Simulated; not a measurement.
Input:

Input:
```yaml
crystal:
  lattice:
    - [-2.0952617324, 2.0952617324, 5.5727469074]
    - [2.0952617324, -2.0952617324, 5.5727469074]
    - [2.0952617324, 2.0952617324, -5.5727469074]
  atoms:
    - { symbol: Na, position: [0.0, 0.0, 0.0] }
    - { symbol: Ga, position: [0.75, 0.25, 0.5] }
    - { symbol: Ga, position: [0.25, 0.75, 0.5] }
    - { symbol: Ga, position: [0.3893770257, 0.3893770257, 0.0] }
    - { symbol: Ga, position: [0.6106229743, 0.6106229743, 0.0] }
kpoints:
  mp_grid: { grid: [14, 14, 14] }
hamiltonian:
  xc: r2scan
  pseudopotentials: { kind: paw }
scf:
  occupations: { method: gaussian, width: 0.1 }
relax:
  f_tol: 0.01
  max_steps: 60
  cell: { stress_tol: 0.015 }
output: { eigenvalues: true }
```

Output (shortened):

```
basis.fft_grid_basis auto: the FFT boxes are laid along the combinations [[1, 0, 1], [0, 1, 1], [0, 0, 1]] of the cell's own vectors, 4.191, 4.191 and 6.312 Å …
Pseudopotential: Na, paw, valence charge 9
Pseudopotential: Ga, paw, valence charge 13
Functional definition: r2SCAN
Crystal: 5 atoms, lattice volume = 97.860 Å³
Basis set: ecut = 500 eV, 2493 PW (Γ), FFT grids on a1+a3, a2+a3, a3, exchange–correlation on 128×128×192 points (64 copies of the dense FFT grid, shifted against one another)
Bands: 37, of which v1, the nominal top of the filled ones, is band 31 counted from 1 (30 counted from 0)
Symmetry: 16 space group operations
Space group: I4/mmm (ITA 139), of the structure as read, at distance tolerance 4.6e-5 Å
k-points: 244 of 2744
SCF iter   1: F=—  HF=-16650.590061 eV  |F-HF|=—  |Δ(HF+E_count)|=         —  Δρ=1.04e-2  dr2=6.64e-2  dr2_τ=5.74e-3  ethr=1.77e-3  ⟨swp⟩=5.5  Hψ=31254  notcnv=0
preconditioner: auto → Kerker (q_TF=auto, 2.522 Å⁻¹)
SCF iter   2: F=—  HF=-16650.608790 eV  |F-HF|=—  |Δ(HF+E_count)|=   1.87e-2  Δρ=3.52e-3  dr2=1.80e-2  dr2_τ=3.63e-4  ethr=1.09e-4  ⟨swp⟩=2.0  Hψ=19354  notcnv=0  defer=410
SCF iter   3: F=—  HF=-16650.607213 eV  |F-HF|=—  |Δ(HF+E_count)|=   1.58e-3  Δρ=2.47e-3  dr2=9.00e-3  dr2_τ=7.57e-5  ethr=2.94e-5  ⟨swp⟩=2.1  Hψ=15822  notcnv=0  defer=410
SCF iter   4: F=—  HF=-16650.605763 eV  |F-HF|=—  |Δ(HF+E_count)|=   1.45e-3  Δρ=5.40e-4  dr2=7.53e-4  dr2_τ=4.94e-6  ethr=1.48e-5  ⟨swp⟩=2.0  Hψ=9736  notcnv=0  defer=410
SCF iter   5: F=—  HF=-16650.605754 eV  |F-HF|=—  |Δ(HF+E_count)|=   8.74e-6  Δρ=2.81e-4  dr2=1.45e-4  dr2_τ=6.81e-7  ethr=1.23e-6  ⟨swp⟩=2.9  Hψ=14394  notcnv=0  defer=410
SCF iter   6: F=—  HF=-16650.605757 eV  |F-HF|=—  |Δ(HF+E_count)|=   3.01e-6  Δρ=1.16e-4  dr2=1.46e-5  dr2_τ=1.27e-7  ethr=2.37e-7  ⟨swp⟩=2.9  Hψ=15848  notcnv=0  defer=410
SCF iter   7: F=—  HF=-16650.605755 eV  |F-HF|=—  |Δ(HF+E_count)|=   1.92e-6  Δρ=6.71e-5  dr2=5.20e-6  dr2_τ=5.08e-8  ethr=2.40e-8  ⟨swp⟩=2.0  Hψ=15102  notcnv=0  defer=410
SCF iter   8: F=—  HF=-16650.605756 eV  |F-HF|=—  |Δ(HF+E_count)|=   5.92e-7  Δρ=2.58e-5  dr2=9.86e-7  dr2_τ=7.75e-9  ethr=8.52e-9  ⟨swp⟩=2.0  Hψ=15040  notcnv=0  defer=410
SCF iter   9: F=-16650.605756 eV  HF=-16650.605756 eV  |F-HF|=2.09e-8  |Δ(HF+E_count)|=   4.70e-7  Δρ=6.98e-6  dr2=7.96e-8  dr2_τ=6.09e-10  ethr=1.64e-10  ⟨swp⟩=7.3  Hψ=40803  notcnv=0
SCF 1 converged in 9 iterations: F = -16650.605756 eV  dr2 = 7.96e-8
relax step   1: F+E_penalty+E_count = -16650.60575602 eV  Δ(F+E_penalty+E_count) = +0.000e0 eV  max|allowed force component| = 4.613e-3 eV/Å  Δτ_max = 0.0000 Å  P = -0.028 GPa  Ω = 97.860 Å³  (9 SCF iters, dr2 threshold 1.00e-7 eV, accepted)
Crystal: 5 atoms, lattice volume = 97.823 Å³
iter 1 solved again at ethr=5.95e-10 eV; its pass at ethr=3.10e-3 eV (dr2=3.63e-7 eV) is discarded
SCF iter   1: F=—  HF=-16650.605771 eV  |F-HF|=—  |Δ(HF+E_count)|=         —  Δρ=2.01e-5  dr2=4.04e-7  dr2_τ=1.36e-6  ethr=5.95e-10  ⟨swp⟩=2.0  Hψ=40064  notcnv=0
preconditioner: auto → Kerker (q_TF=auto, 2.522 Å⁻¹)
SCF iter   2: F=—  HF=-16650.605775 eV  |F-HF|=—  |Δ(HF+E_count)|=   4.50e-6  Δρ=1.40e-5  dr2=2.64e-7  dr2_τ=2.21e-9  ethr=5.95e-10  ⟨swp⟩=2.0  Hψ=16488  notcnv=0
SCF iter   3: F=—  HF=-16650.605775 eV  |F-HF|=—  |Δ(HF+E_count)|=   1.42e-8  Δρ=4.17e-6  dr2=4.79e-8  dr2_τ=4.71e-10  ethr=4.32e-10  ⟨swp⟩=2.1  Hψ=15592  notcnv=0
SCF iter   4: F=—  HF=-16650.605775 eV  |F-HF|=—  |Δ(HF+E_count)|=   2.40e-9  Δρ=2.03e-6  dr2=1.06e-8  dr2_τ=1.65e-10  ethr=7.86e-11  ⟨swp⟩=2.4  Hψ=13823  notcnv=0
SCF iter   5: F=-16650.605775 eV  HF=-16650.605775 eV  |F-HF|=1.77e-9  |Δ(HF+E_count)|=   1.13e-9  Δρ=1.26e-6  dr2=2.38e-9  dr2_τ=1.17e-11  ethr=8.55e-12  ⟨swp⟩=4.0  Hψ=31946  notcnv=0
SCF 2 converged in 5 iterations: F = -16650.605775 eV  dr2 = 2.38e-9
relax step   2: F+E_penalty+E_count = -16650.60577536 eV  Δ(F+E_penalty+E_count) = -1.933e-5 eV  max|allowed force component| = 1.731e-3 eV/Å  Δτ_max = 0.0002 Å  P = -0.008 GPa  Ω = 97.823 Å³  energy of the carried Pulay correction = +1.321e-5 eV  (5 SCF …
Crystal: 5 atoms, lattice volume = 97.807 Å³
iter 1 solved again at ethr=1.33e-10 eV; its pass at ethr=3.10e-3 eV (dr2=8.13e-8 eV) is discarded
SCF iter   1: F=—  HF=-16650.605781 eV  |F-HF|=—  |Δ(HF+E_count)|=         —  Δρ=9.58e-6  dr2=8.84e-8  dr2_τ=3.16e-7  ethr=1.33e-10  ⟨swp⟩=2.0  Hψ=40060  notcnv=0
preconditioner: auto → Kerker (q_TF=auto, 2.522 Å⁻¹)
SCF iter   2: F=—  HF=-16650.605782 eV  |F-HF|=—  |Δ(HF+E_count)|=   9.13e-7  Δρ=6.56e-6  dr2=4.75e-8  dr2_τ=3.59e-10  ethr=1.33e-10  ⟨swp⟩=2.0  Hψ=16488  notcnv=0
SCF iter   3: F=—  HF=-16650.605782 eV  |F-HF|=—  |Δ(HF+E_count)|=   3.05e-9  Δρ=1.56e-6  dr2=6.23e-9  dr2_τ=8.38e-11  ethr=7.78e-11  ⟨swp⟩=2.4  Hψ=12828  notcnv=0
SCF iter   4: F=—  HF=-16650.605782 eV  |F-HF|=—  |Δ(HF+E_count)|=  4.15e-10  Δρ=8.48e-7  dr2=1.15e-9  dr2_τ=1.87e-11  ethr=1.02e-11  ⟨swp⟩=2.4  Hψ=16209  notcnv=0
SCF iter   5: F=-16650.605782 eV  HF=-16650.605782 eV  |F-HF|=3.64e-10  |Δ(HF+E_count)|=  1.82e-11  Δρ=5.14e-7  dr2=4.06e-10  dr2_τ=2.53e-12  ethr=1.00e-12  ⟨swp⟩=4.0  Hψ=31379  notcnv=0
SCF 3 converged in 5 iterations: F = -16650.605782 eV  dr2 = 4.06e-10
relax step   3: F+E_penalty+E_count = -16650.60578169 eV  Δ(F+E_penalty+E_count) = -6.336e-6 eV  max|allowed force component| = 5.763e-5 eV/Å  Δτ_max = 0.0001 Å  P =  0.000 GPa  Ω = 97.807 Å³  energy of the carried Pulay correction = +1.878e-5 eV  (5 SCF …
Crystal: 5 atoms, lattice volume = 97.807 Å³
iter 1 solved again at ethr=9.04e-9 eV; its pass at ethr=3.10e-3 eV (dr2=5.51e-6 eV) is discarded
SCF iter   1: F=—  HF=-16650.605763 eV  |F-HF|=—  |Δ(HF+E_count)|=         —  Δρ=8.47e-7  dr2=4.54e-10  dr2_τ=1.77e-10  ethr=9.04e-9  ⟨swp⟩=3.9  Hψ=58491  notcnv=0
preconditioner: auto → Kerker (q_TF=auto, 2.522 Å⁻¹)
SCF iter   2: F=—  HF=-16650.605763 eV  |F-HF|=—  |Δ(HF+E_count)|=  8.91e-10  Δρ=8.59e-7  dr2=4.89e-10  dr2_τ=9.10e-12  ethr=1.00e-12  ⟨swp⟩=2.9  Hψ=17472  notcnv=0
SCF iter   3: F=—  HF=-16650.605763 eV  |F-HF|=—  |Δ(HF+E_count)|=  2.55e-11  Δρ=3.87e-7  dr2=1.74e-10  dr2_τ=2.13e-12  ethr=1.00e-12  ⟨swp⟩=2.0  Hψ=15479  notcnv=0
SCF iter   4: F=—  HF=-16650.605763 eV  |F-HF|=—  |Δ(HF+E_count)|=  1.09e-11  Δρ=8.84e-8  dr2=2.97e-11  dr2_τ=1.43e-13  ethr=1.00e-12  ⟨swp⟩=1.0  Hψ=9028  notcnv=0
SCF iter   5: F=-16650.605763 eV  HF=-16650.605763 eV  |F-HF|=0.00e0  |Δ(HF+E_count)|=  3.64e-12  Δρ=3.99e-8  dr2=4.15e-12  dr2_τ=2.44e-14  ethr=1.00e-12  ⟨swp⟩=4.0  Hψ=39158  notcnv=0
SCF 4 converged in 5 iterations: F = -16650.605763 eV  dr2 = 4.15e-12
relax step   4: F+E_penalty+E_count = -16650.60576251 eV  Δ(F+E_penalty+E_count) = +1.918e-5 eV  max|allowed force component| = 5.910e-5 eV/Å  Δτ_max = 0.0000 Å  P =  0.000 GPa  Ω = 97.807 Å³  stress off target by 4.35e-4 GPa  SCF on the basis re-selected at …
basis re-selected at this cell: Δ(F+E_penalty+E_count) = +1.918e-5 eV, ΔP =  0.000 GPa vs the last step
the relaxation is at rest under the 16 symmetry operations that the run kept from its start: a minimum is not shown …
SCF converged after 5 iterations
Stability not checked: this state was not tested for a lower state beside it, because too few of the mixer's solves of this state at the end of the SCF gave a …
Free energy (F): -16650.605763 eV
Harris-Foulkes:  -16650.605763 eV  (|F-HF|=0.00e0)
Internal energy: -16650.600492 eV  (E = F + TS)
E sigma→0 (E₀):  -16650.603127 eV
Entropy (-TS):   -0.005270 eV (-1.054 meV/atom)
Fermi energy:    8.169115 eV
--- Per-component energies (eV) ---
  E_band       = -436.750943
  E_kinetic    = 581.736155
  E_local      = -9056.052036  (includes V_loc(G=0)·N_el)
  E_nonlocal   = 1814.698104
  E_hartree    = 4117.934121
  E_xc         = -287.632582
  E_vxc        = -296.088179  (∫ρ·V_xc dr)
  E_paw        = -8273.050960  (= ΣΔE_a)
  E_vpaw       = -1735.148190  (= ΣTr[D̂ρ^β])
  E_aug_tail   = -0.000163  (compensation charges beyond the density's cutoff)
  E_vtau       = 18.235121  (kinetic-family band-sum trace: ∫τ·v_τ [+ j·A + Jᵃ·Aᵃ] dr)
  E_ewald      = -5545.594585
  E_core_change = -2.638547  (= ΣΔE_core)
  E_smearing   = -0.005270  (= −TS)
  E_closure    =  0.000000  (closes the sum)
  Σ components = -16650.605763   (vs F -16650.605763, Δ=0.00e0)
  [band-id]    e_kinetic+e_local+e_nonlocal+2·e_hartree+e_vxc+e_vpaw+e_augmentation_tail+e_vtau = -436.750944   (vs E_band -436.750943, Δ=-5.14e-7)
--- Forces (eV/Å), atoms counted from 1 ---
  atom   1  Na     0.00000000     0.00000000     0.00000000
  atom   2  Ga     0.00000000     0.00000000     0.00000000
  atom   3  Ga     0.00000000     0.00000000     0.00000000
  atom   4  Ga     0.00000000     0.00000000    -0.00005910
  atom   5  Ga     0.00000000     0.00000000     0.00005910
  max |Σ_I F_I| component: 2.52e-17 eV/Å
--- Stress (GPa, compression-positive) ---
       -0.000435       0.000000       0.000000
        0.000000      -0.000435       0.000000
        0.000000       0.000000      -0.000083
  P = ⅓ Tr σ = -0.0003 GPa (-0.003 kbar)
--- Band table (eV; the first three rows and the last of 244) ---
  k-point 0: bands = ["-46.8640", "-17.2885", "-17.2764", "-17.2764", "-7.4584", "-7.4421", "-7.4306", "-7.4306", "-7.3969", "-7.2605", "-7.2380", "-7.2380", "-7.2364", "-7.1021", "-7.0683", "-7.0263", "-7.0034", "-6.9877", "-6.9822", "-6.9822", "-6.9569", …
  k-point 1: bands = ["-46.8640", "-17.2884", "-17.2767", "-17.2767", "-7.4560", "-7.4373", "-7.4270", "-7.4212", "-7.3932", "-7.2647", "-7.2636", "-7.2382", "-7.2072", "-7.1039", "-7.0685", "-7.0283", "-7.0192", "-6.9894", "-6.9867", "-6.9769", "-6.9662", …
  k-point 2: bands = ["-46.8640", "-17.2882", "-17.2776", "-17.2774", "-7.4543", "-7.4174", "-7.4122", "-7.4017", "-7.3835", "-7.2853", "-7.2764", "-7.2406", "-7.1758", "-7.1086", "-7.0678", "-7.0669", "-7.0355", "-6.9981", "-6.9881", "-6.9748", "-6.9680", …
  k-point 243: bands = ["-46.8640", "-17.2888", "-17.2764", "-17.2764", "-7.4816", "-7.4534", "-7.3723", "-7.3723", "-7.3232", "-7.3232", "-7.3090", "-7.2601", "-7.2432", "-7.1960", "-7.0974", "-7.0034", "-7.0028", "-7.0028", "-7.0021", "-6.9720", "-6.9669", …
--- Relaxed structure (3 steps of the walk, 3 accepted, 1 SCFs on fresh bases) ---
  F+E_penalty+E_count = -16650.60576251 eV   max|allowed force component| = 5.910e-5 eV/Å   (the final SCF, on the basis selected at the relaxed cell)
  cell:  # Å, volume = 97.8074 Å³
    - [-2.094989083796199, 2.094989083796199, 5.57119572100779]
    - [2.094989083796199, -2.094989083796199, 5.57119572100779]
    - [2.094989083796199, 2.094989083796199, -5.57119572100779]
  atoms:
    - { symbol: Na, position: [0.0, 0.0, 0.0] }
    - { symbol: Ga, position: [0.7499999999999999, 0.24999999999999997, 0.49999999999999994] }
    - { symbol: Ga, position: [0.24999999999999997, 0.7499999999999999, 0.49999999999999994] }
    - { symbol: Ga, position: [0.3894056955817227, 0.3894056955817227, 0.0] }
    - { symbol: Ga, position: [0.6105943044182772, 0.6105943044182772, 0.0] }
```

Cost: about 5 core-minutes (a rough figure) on shared cores.

The workflow started from a Materials Project entry (that database holds measured and hypothetical structures alike); the Crystallography Open Database files this formula in space group No. 139, but the cells were not matched. Whether it is the stable phase at ambient conditions was not checked. The cell was relaxed with r²SCAN under the symmetry of its start; its stability against distortions is not shown here. Spin–orbit coupling is left out wherever it is not named.

Potentials: the later of the program's two PAW sets.

The program is a plane-wave DFT code.
